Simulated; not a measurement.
LuIn₃ (Cu3Au type, Pm-3m) under volume change, PBEsol in a plane-wave PAW code, scaled uniformly.

```tsv
V (Å³/atom)	E − E(relaxed) (meV/atom)	P (GPa)
21.016	(withheld)	(withheld)
21.709	19.1	4.66
22.402	4.5	2.14
23.095	0.0	0.00
23.788	4.0	-1.81
24.481	(withheld)	(withheld)
25.173	32.4	-4.59
```

### Question
Some entries are withheld; supply them.

### Answer

- 24.481, E − E(relaxed) (meV/atom): 15.2
- 24.481, P (GPa): -3.32
- 21.016, E − E(relaxed) (meV/atom): 45.4
- 21.016, P (GPa): 7.59

### Question
What does a third-order Birch–Murnaghan fit give for V₀, B₀ and B′?

### Answer
V₀ = 23.10 Å³/atom, B₀ = 65.0 GPa, B′ = 4.5.

The workflow started from an entry of the Crystallography Open Database (COD). Its standing as an ambient phase is unchecked. The cell was relaxed with PBEsol under the symmetry of its start; of distortions, only those at the zone centre were tested. Scalar-relativistic: spin–orbit coupling is off unless named, which matters more the heavier the elements.

Potentials: the later of the program's two PAW sets.
